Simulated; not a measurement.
The relaxed structure here is a generated cell of Ag: the first start was made by a random draw of sites in a space group, and the end was not matched to a known phase here, so it may be hypothetical. Known forms of Ag include space group No. 225.

The end point of a relaxation of Ag. Calculation: PBEsol (plane waves to 420 eV, PAW, scalar-relativistic).

```cif
data_Ag4
_chemical_formula_sum 'Ag4'
_space_group_name_H-M_alt 'P 1'
_space_group_IT_number 1
_cell_length_a 5.36944
_cell_length_b 5.36944
_cell_length_c 5.20615
_cell_angle_alpha 90.000
_cell_angle_beta 90.000
_cell_angle_gamma 150.633
loop_
_space_group_symop_operation_xyz
  'x, y, z'
loop_
_atom_site_label
_atom_site_type_symbol
_atom_site_fract_x
_atom_site_fract_y
_atom_site_fract_z
_atom_site_occupancy
Ag1 Ag 0.50000 0.00000 0.00000 1
Ag2 Ag 0.00000 0.50000 0.50000 1
Ag3 Ag 0.00000 0.00000 0.00000 1
Ag4 Ag 0.00000 0.00000 0.50000 1
```

Q: Find the space group and the Wyckoff positions (tolerance 0.01 Å).

A: Space group Cccm (No. 66); a = 2.722 Å, b = 10.388 Å, c = 5.206 Å, α = 90.00°, β = 90.00°, γ = 90.00°

| atom | site | symmetry | x | y | z |
|---|---|---|---|---|---|
| Ag | 4f | ..2/m | 0.2500 | 0.2500 | 0.5000 |
| Ag | 4c | ..2/m | 0.0000 | 0.0000 | 0.0000 |

Q: Give the shortest distances between elements (the closest pairs, up to four, under 3.6 Å).

A: Ag–Ag 2.60 Å.

The volume per atom is 18.40 Å³ and the band gap comes out as zero (metallic). The density of states at the Fermi level comes out as about 0.28 states/eV/atom (0.05 eV Fermi–Dirac broadening, 18×18×9 k-mesh).

No spin polarisation in the result.

The run could not lose the symmetry of its start: the end is stationary, and may be a saddle point rather than a minimum.

All atoms sit on sites fixed by symmetry, so only the cell could relax.
